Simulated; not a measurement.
Os:
```
CELL_PARAMETERS angstrom
      0.00000     1.91021     1.91021
      1.91021     0.00000     1.91021
      1.91021     1.91021     0.00000
ATOMIC_POSITIONS crystal
  Os 0.00000 0.00000 0.00000
```

Relaxed with PBEsol. Special points in fractions of this cell's reciprocal vectors: Γ (0.000, 0.000, 0.000); X (0.500, 0.000, 0.500); U (0.625, 0.250, 0.625); K (0.375, 0.375, 0.750); L (0.500, 0.500, 0.500); W (0.500, 0.250, 0.750).

Q: List the band energies nearest the Fermi level at these points for plane-wave PAW PBEsol.

A: In eV from the Fermi level; up to about four levels below and three above (degenerate sets whole; at L those above are left out), none deeper than 8.9 eV; … stands for higher levels left out; points with the same levels are listed once.

```json
[
 {"k": "Γ", "below": "-2.98 -2.98 -2.98", "above": "0.11 0.11 …"},
 {"k": "X", "below": "-7.63 -6.91", "above": "2.37 2.53 …"},
 {"k": "U", "below": "-6.54 -5.43 -2.00", "above": "0.36 2.20 …"},
 {"k": "L", "below": "-7.73 -3.15 -3.15 -0.21", "above": "…"},
 {"k": "W", "below": "-5.81 -4.16 -4.16 -0.78", "above": "3.27 …"}
]
```

Space group Fm-3m (fcc (Cu type)). The workflow started from an entry of the Crystallography Open Database (COD), which files this formula under 2 space groups. It is not the phase usual at ambient conditions (space group No. 194). The cell was relaxed with PBEsol under the symmetry of its start; its stability against distortions is not shown here. The run is not spin-polarised. Scalar-relativistic: spin–orbit coupling is off unless named, which matters more the heavier the elements.

Potentials: the earlier of the program's two PAW sets. The files were generated under PBE; for other functionals the program regenerates the frozen cores, and for LDA and PBEsol the local potential too.
